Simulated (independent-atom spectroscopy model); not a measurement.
PrNi₂Bi₂: ion backscattering

Material: PrNi₂Bi₂, density 10.028 g/cm³ (from a DFT-relaxed cell). Simulated ion backscattering from a thin film (Rutherford cross sections with L'Ecuyer screening, mean atomic weights, no energy loss or resonances); ideal resolution, and atoms about as light as the ion give no peak.

Conditions: 0.1 MeV ¹H ions, scattering angle 160°.

```csv
energy (keV),assignment,relative intensity,kinematic factor,cross section (b/sr)
93.6,Ni,13.3,0.9356,103
97.3,Pr,27.3,0.9726,425
98.1,Bi,100.0,0.9815,780
```

Question: How do the shares of the listed intensity compare with the atomic fractions?

Answer: Bi: 71.2 % of the intensity, 40.0 % of the atoms; Pr: 19.4 % of the intensity, 20.0 % of the atoms; Ni: 9.4 % of the intensity, 40.0 % of the atoms. The Rutherford cross section grows roughly as Z².
